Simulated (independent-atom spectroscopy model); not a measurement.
**Data sheet for V₃Co from an independent-atom model**

Density 7.129 g/cm³ (from a DFT-relaxed cell); formula mass 212 g/mol; mass fractions V 72.2 %, Co 27.8 %.

**Electron-excited X-ray lines.** Calculated thin-foil intensities (RBEB ionisation, xraylib yields and rates) for an ideal detector. Only a fixed set of main lines is modelled (Kα, Kβ; from Sc Lℓ, Lη, Lα, Lβ1-4,6,15, Lγ1-3; from Gd Mα and Mβ, which are rough), and Siegbahn partners within 80 eV are merged at their weighted mean. Lines under 0.5 % are left out.

Conditions: 300 keV beam, spectrum up to 20 keV.

```
energy (keV)  assignment  relative intensity
       0.446        V Lℓ                 9.1
       0.454        V Lη                 3.0
       0.511     V Lα1,2                36.0
       0.518       V Lβ1                12.6
       0.590     V Lβ3,4                 3.2
       0.678       Co Lℓ                 2.2
       0.693       Co Lη                0.60
       0.776    Co Lα1,2                25.6
       0.791      Co Lβ1                 7.3
       0.866    Co Lβ3,4                 1.4
       4.950     V Kα1,2               100.0
       5.427     V Kβ1,3                13.2
       6.925    Co Kα1,2                32.5
       7.649    Co Kβ1,3                 4.4
```

**Photoelectron survey.** Simulated survey. Each area is atoms × Dirac-Hartree-Slater cross section × dipole angular factor (unpolarised light) × TPP-2M mean free path, with flat transmission and tabulated elemental binding energies, so there are no chemical shifts. The TPP-2M gap parameter is set to 0, which shortens the paths if the solid is an insulator. Listed are full shells bound by more than 14 eV, with kinetic energy above 150 eV and area above 1 % of the strongest (a doublet is listed only if both partners pass the cuts on binding and kinetic energy, and then whole if its stronger partner passes 1 %); Auger lines and the 2s levels of N, O and F are left out, and shallow levels are bands in real solids.

Conditions: photon energy 1253.6 eV, 54.7° between source and analyser.

```
binding energy (eV)  assignment  relative intensity
               37.2        V 3p                22.3
               58.9    Co 3p3/2                 9.1
               59.9    Co 3p1/2                 4.7
               66.3        V 3s                10.6
              101.0       Co 3s                 5.2
              512.1     V 2p3/2               100.0
              519.8     V 2p1/2                51.1
              626.7        V 2s                43.5
              778.1    Co 2p3/2                46.9
              793.2    Co 2p1/2                23.6
              925.1       Co 2s                12.5
```

**Core-loss edges.** Calculated core-loss signals from Born partial cross sections, each subshell integrated from its own tabulated edge; fine structure, white lines and giant resonances are missing. Listed are K, p, d and f edges from 35 to 3200 eV; where a pair is split by more than 0.35 of the window only the lower edge is given, and overlap of windows is ignored.

Conditions: 80 keV beam, collection semi-angle 10 mrad, window 200 eV.

| edge (eV) | assignment | relative intensity | cross section (b) |
| --- | --- | --- | --- |
| 37 | V M2,3 | 100.0 | 95800 |
| 59 | Co M2,3 | 18.0 | 51600 |
| 512 | V L2,3 | 8.1 | 7750 |
| 778 | Co L2,3 | 0.94 | 2690 |

**X-ray optical constants.** Computed refractive index n = 1 − δ + iβ (Henke tables, independent atoms, no near-edge structure). The attenuation length counts photoabsorption alone, and no critical angle is given where β exceeds 0.3 δ.

```tsv
hν (eV)	δ	β	attenuation length (μm)	critical angle (°)
91.84	6.271e-02	3.590e-02	0.0299	–
206	1.704e-02	6.568e-03	0.0729	–
212	1.621e-02	6.094e-03	0.0764	–
277	9.891e-03	2.955e-03	0.121	8.06
287	9.228e-03	2.676e-03	0.128	7.78
392.4	4.666e-03	1.055e-03	0.238	5.53
676.8	1.989e-03	1.257e-03	0.116	–
2293.2	2.520e-04	2.737e-05	1.57	1.29
2984.3	1.470e-04	1.037e-05	3.19	0.982
```

The total electron density is 1.95 per Å³.
